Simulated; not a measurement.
Li (bcc (W type)), relaxed and computed with several functionals (plane waves, PAW). Much of their spread follows the volume that each gives.

```tsv
functional	V (Å³/atom)	B₀ by P(V) fit (GPa)
PBEsol	20.25	13.7
PBE	20.26	?
LDA	19.01	15.1
r²SCAN	21.00	13.1
```

Problem. Fit a straight line to ln B₀ against ln V and predict the withheld value.

Solution. Least squares on the 3 shown rows: ln B₀ = -1.44 × ln V + (6.954), with a scatter below 1 %. For PBE this gives 13.8. The run itself gave 13.9, close to the line.

All cells were relaxed under the symmetry of their starts (and spin orders); stability against distortions was not tested throughout.

Potentials: the earlier of the program's two PAW sets. The files were generated under PBE; for other functionals the program regenerates the frozen cores, and for LDA and PBEsol the local potential too.

The program is a plane-wave DFT code.
